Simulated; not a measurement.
CuW:
```
CELL_PARAMETERS angstrom
      2.42355     0.00000     0.00000
      0.00000     4.58186     0.00000
      0.00000     0.00000    26.00000
ATOMIC_POSITIONS crystal
  Cu 0.00000 0.00000 0.50000
  W  0.50000 0.50000 0.50000
```
Free-standing layer in the xy plane with vacuum along z and no interaction between images.

Relaxed with PBE. Special points in fractions of this cell's reciprocal vectors: Γ (0.000, 0.000, 0.000); X (0.500, 0.000, 0.000); S (0.500, 0.500, 0.000); Y (0.000, 0.500, 0.000).

**Question.** List the band energies nearest the Fermi level at these points for DFT-PBE with PAW potentials.

**Answer.** In eV from the Fermi level; about four levels below and three above (degenerate sets whole), none deeper than 8.9 eV; points with the same levels are listed once.

```tsv
k	below	above
Γ	-2.62 -2.39 -1.85 -0.58	0.39 0.43 1.97
X	-2.73 -2.50 -1.94 -1.44	1.31 1.53 2.84
S	-3.23 -2.01 -1.62 -0.54	1.51 1.59 2.06
Y	-2.12 -1.84 -1.58 -0.74	2.76 4.30 4.62
```

Space group Pmmm. The layer was typed in or built on a layer type; whether it exists free-standing was not checked. It is flat by the symmetry kept. Symmetry was held in the PBE relaxation; whether a distortion lowers the energy is not shown. The run is not spin-polarised. Spin–orbit coupling is left out wherever it is not named.

Potentials: the later of the program's two PAW sets.
